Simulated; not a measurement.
According to the unnamed program at the PBE level (PAW), In$_{3}$Ru in the tetragonal phase (P4_2/mnm; In on 8j, In on 4c, Ru on 4f) relaxes to a = 7.087 Å, c = 7.365 Å. Against the elements it lies at -0.14 eV/atom, with no fitted shifts.

The Kohn–Sham gap is 0.24 eV (indirect). The valence maximum lies on the A–Z line, 12 % of the way from A and the conduction minimum on the Γ–Z line, 77 % of the way from Γ (2 equivalent valleys).

The first step of the workflow began from a Materials Project structure, measured or hypothetical; the Crystallography Open Database copy checked does not list it. Its standing as an ambient phase is unchecked. The PBE relaxation kept the symmetry of its start; whether a distortion lowers the energy is not shown. The run is not spin-polarised. The references are the lowest solids computed at this level, not always the standard phases. Spin–orbit coupling is left out wherever it is not named.

Potentials: the earlier of the program's two PAW sets.
